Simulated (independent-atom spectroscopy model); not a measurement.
## X-ray fluorescence of Mg₁₆Al₁₂Tl

Material: Mg₁₆Al₁₂Tl, density 2.562 g/cm³ (from a DFT-relaxed cell). Calculated with the Sherman equation for a thick sample under monochromatic light: primary fluorescence only, ideal detector. Only a fixed set of main lines is modelled (Kα, Kβ; from Sc Lℓ, Lη, Lα, Lβ1-4,6,15, Lγ1-3; from Gd Mα and Mβ, which are rough), and Siegbahn partners within 80 eV are merged at their weighted mean. Lines under 1 keV or 0.3 % are left out.

Input settings:

```yaml
task: "xrf"
elements: ["Mg", "Al", "Tl"]
counts: [16, 12, 1]
density: 2.562   # g/cm^3
photon_energy: 17.479   # keV
incidence_angle: 30   # deg
take_off_angle: 60   # deg
```

Conditions: 17.479 keV photons, incidence 30°, take-off 60° from the surface.

```csv
energy (keV),assignment,relative intensity,depth (μm)
2.270,"Tl Mα1,2",1.1,2.4
2.362,Tl Mβ,0.69,2.6
8.953,Tl Lℓ,4.8,30
10.172,Tl Lα2,11.2,35
10.268,Tl Lα1,100.0,36
10.994,Tl Lη,1.8,39
11.812,Tl Lβ6,1.7,42
11.931,Tl Lβ4,6.3,42
12.213,Tl Lβ1,75.3,43
12.269,"Tl Lβ2,15",25.6,43
12.390,Tl Lβ3,7.3,44
14.291,Tl Lγ1,14.0,40
14.625,Tl Lγ2,1.6,41
14.738,Tl Lγ3,1.7,37
```

The depth is the 1/e sampling depth of each line in this geometry.

No peak is listed for Mg, Al: its lines are not excited, lie outside the range or fall under the cut.
